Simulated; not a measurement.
Si$_{3}$N$_{4}$ in space group I-43d (No. 220; N on 16c, Si on 12b), PBEsol (plane waves, PAW), all energies at zero smearing, with the estimated change up to a 700 eV cutoff added, with one set of potentials and settings (totals compare only within such a set). Cell of 14 atoms (8 N, 6 Si): -6772.670 eV.

```tsv
element	reference phase	E (eV/atom)
N	Pa-3, 8 atoms in the cell	-378.4910
Si	Fd-3m, 2 atoms in the cell	-621.4938
```

Formation energy per atom, worked out: (-6772.670 − 8×(-378.4910) − 6×(-621.4938))/14 = -1.127 eV/atom (-109 kJ per mol of atoms), at 0 K, without zero-point energy or fitted corrections.

The workflow started from an entry of the Crystallography Open Database (COD), which files this formula under 4 space groups. It is not the phase usual at ambient conditions (space group No. 176). Symmetry was held in the PBEsol relaxation; phonons on a q-mesh show no instability. The references are the lowest solids computed at this level, not always the standard phases (solids in place of the gases).

Potentials: the earlier of the program's two PAW sets. The files were generated under PBE; for other functionals the program regenerates the frozen cores, and for LDA and PBEsol the local potential too.
